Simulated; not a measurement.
Input for the program (plane-wave DFT, PAW):

```yaml
crystal:
  lattice:
    - [-2.0392049252, 2.0392049252, 5.0023269369]
    - [2.0392049252, -2.0392049252, 5.0023269369]
    - [2.0392049252, 2.0392049252, -5.0023269369]
  atoms:
    - { symbol: Ba, position: [0.0, 0.0, 0.0] }
    - { symbol: Zn, position: [0.75, 0.25, 0.5] }
    - { symbol: Zn, position: [0.25, 0.75, 0.5] }
    - { symbol: C, position: [0.3852329931, 0.3852329931, 0.0] }
    - { symbol: C, position: [0.6147670069, 0.6147670069, 0.0] }
basis:
  ecutwfc: 420
kpoints:
  mp_grid: { grid: [12, 12, 12] }
hamiltonian:
  xc: pbe
scf:
  occupations: { method: gaussian, width: 0.1 }
output:
  forces: true
  stress: true
  eigenvalues: true
```

It can be run as
```bash
dft run input.yaml --threads 1 --pin off --backend cpu --events-out ev --progress --plain --runs-dir out  # memory cap (--max-ram) not shown
```

The calculation used an electronic-structure code, DFT PBE, scalar-relativistic, plane waves, PAW.

From the run's log, abridged:

```
Pseudopotentials: kind: paw
Pseudopotential: Ba, paw, valence charge 10, recommended cutoff 420 eV (normal)
Pseudopotential: Zn, paw, valence charge 12, recommended cutoff 420 eV (normal)
Pseudopotential: C, paw, valence charge 4, recommended cutoff 420 eV (normal)
Functional definition: PBE
Crystal: 5 atoms, lattice volume = 83.206 Å³
Basis set: ecut = 420 eV, 1645 PW (Γ), FFT grids on a1+a3, a2+a3, a3, exchange–correlation on 60×60×80 points (8 copies of the dense FFT grid, shifted against one another)
Bands: 26, of which v1, the nominal top of the filled ones, is band 21 counted from 1 (20 counted from 0)
Symmetry: 16 space group operations
Space group: I4/mmm (ITA 139), of the structure as read, at distance tolerance 4.4e-5 Å
k-points: 163 of 1728
Initial density: superposition of atomic densities (neutral atoms: chi_scale 0, normalization atom), corrected by the library's trained network
Initial wavefunctions: pseudopotential atomic-orbital guess
Functional: x = pbe(κ = 0.804, μ = 0.21951497), c = pbe(β = 0.06672455)
SCF iter   1: F=—  HF=-13084.854723 eV  |F-HF|=—  |Δ(HF+E_count)|=         —  Δρ=3.02e-3  dr2=6.11e-3  ethr=1.77e-3  ⟨swp⟩=6.3  Hψ=20829  notcnv=0
SCF iter   2: F=—  HF=-13084.853841 eV  |F-HF|=—  |Δ(HF+E_count)|=   8.82e-4  Δρ=1.52e-3  dr2=2.35e-3  ethr=1.45e-5  ⟨swp⟩=2.5  Hψ=8432  notcnv=0
SCF iter   3: F=—  HF=-13084.853754 eV  |F-HF|=—  |Δ(HF+E_count)|=   8.72e-5  Δρ=9.87e-4  dr2=8.91e-4  ethr=5.60e-6  ⟨swp⟩=2.0  Hψ=5825  notcnv=0  defer=1
SCF iter   4: F=—  HF=-13084.853596 eV  |F-HF|=—  |Δ(HF+E_count)|=   1.58e-4  Δρ=3.95e-4  dr2=1.67e-4  ethr=2.12e-6  ⟨swp⟩=2.1  Hψ=6620  notcnv=0
SCF iter   5: F=—  HF=-13084.853578 eV  |F-HF|=—  |Δ(HF+E_count)|=   1.83e-5  Δρ=1.34e-4  dr2=2.11e-5  ethr=3.96e-7  ⟨swp⟩=2.7  Hψ=6839  notcnv=0
SCF iter   6: F=—  HF=-13084.853585 eV  |F-HF|=—  |Δ(HF+E_count)|=   7.06e-6  Δρ=4.82e-5  dr2=2.68e-6  ethr=5.01e-8  ⟨swp⟩=2.5  Hψ=6232  notcnv=0
SCF iter   7: F=—  HF=-13084.853585 eV  |F-HF|=—  |Δ(HF+E_count)|=   6.24e-8  Δρ=1.39e-5  dr2=1.53e-7  ethr=6.39e-9  ⟨swp⟩=2.2  Hψ=7018  notcnv=0
SCF iter   8: F=-13084.853585 eV  HF=-13084.853585 eV  |F-HF|=1.82e-9  |Δ(HF+E_count)|=   1.55e-8  Δρ=3.08e-6  dr2=8.58e-9  ethr=2.38e-10  ⟨swp⟩=6.2  Hψ=18707  notcnv=0
SCF 1 converged in 8 iterations: F = -13084.853585 eV  dr2 = 8.58e-9
SCF converged after 8 iterations
Free energy (F): -13084.853585 eV
Harris-Foulkes:  -13084.853585 eV  (|F-HF|=1.82e-9)
Internal energy: -13084.848012 eV  (E = F + TS)
E sigma→0 (E₀):  -13084.850799 eV
Entropy (-TS):   -0.005572 eV (-1.114 meV/atom)
Fermi energy:    9.919870 eV
--- Per-component energies (eV) ---
  E_band       = 82.760232
  E_kinetic    = 588.562160
  E_local      = -3969.205816  (includes V_loc(G=0)·N_el)
  E_nonlocal   = 1336.201967
  E_hartree    = 1658.019360
  E_xc         = -534.314563
  E_vxc        = -353.012355  (∫ρ·V_xc dr)
  E_paw        = -9075.120246  (= ΣΔE_a)
  E_vpaw       = -835.827266  (= ΣTr[D̂ρ^β])
  E_aug_tail   = -0.000687  (compensation charges beyond the density's cutoff)
  E_ewald      = -3088.990187
  E_smearing   = -0.005572  (= −TS)
--- Forces (eV/Å), atoms counted from 1 ---
  atom   1  Ba     0.00000000     0.00000000     0.00000000
  atom   2  Zn     0.00000000     0.00000000     0.00000000
  atom   3  Zn     0.00000000     0.00000000     0.00000000
  atom   4  C      0.00000000     0.00000000    -0.51184606
  atom   5  C      0.00000000     0.00000000     0.51184606
--- Stress (GPa, compression-positive) ---
       -8.246296       0.000000       0.000000
        0.000000      -8.246296       0.000000
        0.000000       0.000000      -7.054758
  P = ⅓ Tr σ = -7.8491 GPa (-78.491 kbar)
--- Band table (eV; the first three rows and the last of 163) ---
  k-point 0: bands = ["-17.2404", "-2.9766", "-2.3055", "-2.3055", "-1.2367", "0.9995", "2.4443", "2.4574", "2.6885", "2.6885", "2.9587", "2.9587", "2.9849", "3.1240", "3.3259", "3.6093", "4.8942", "7.8599", "7.8599", "9.4802", "9.4802", "10.5823", "11.3970", "11.6309", "12.6423", "14.7958"]
  k-point 1: bands = ["-17.2334", "-2.9575", "-2.5090", "-2.3465", "-0.9602", "0.9886", "2.4604", "2.5005", "2.6734", "2.7084", "2.9290", "2.9619", "2.9763", "3.1073", "3.2796", "3.5706", "4.9249", "7.5013", "8.0362", "9.0260", "9.2272", "11.0872", "11.8600", "11.9263", "12.5331", "14.2164"]
  k-point 2: bands = ["-17.2142", "-2.9082", "-2.8116", "-2.4560", "-0.4763", "0.9631", "2.4628", "2.6279", "2.6603", "2.7632", "2.8600", "2.9461", "2.9720", "3.0625", "3.1525", "3.5004", "4.9618", "6.8333", "8.3672", "8.3956", "8.9112", "12.0185", "12.1263", "12.3228", "13.0111", "13.1912"]
  k-point 162: bands = ["-17.2351", "-3.4422", "-2.3019", "-2.3019", "-0.3745", "0.6106", "2.4590", "2.5829", "2.5829", "2.6036", "2.7338", "2.9502", "2.9554", "2.9554", "3.1240", "3.3259", "8.0730", "8.0730", "8.4048", "8.5066", "9.7012", "10.1930", "10.1930", "11.4822", "14.3689", "14.5026"]
```

Self-consistency was reached.

Cost: the PBE single point behind this (5 atoms in its input) needed 24 s on one thread (processor not recorded). The program was a development build.
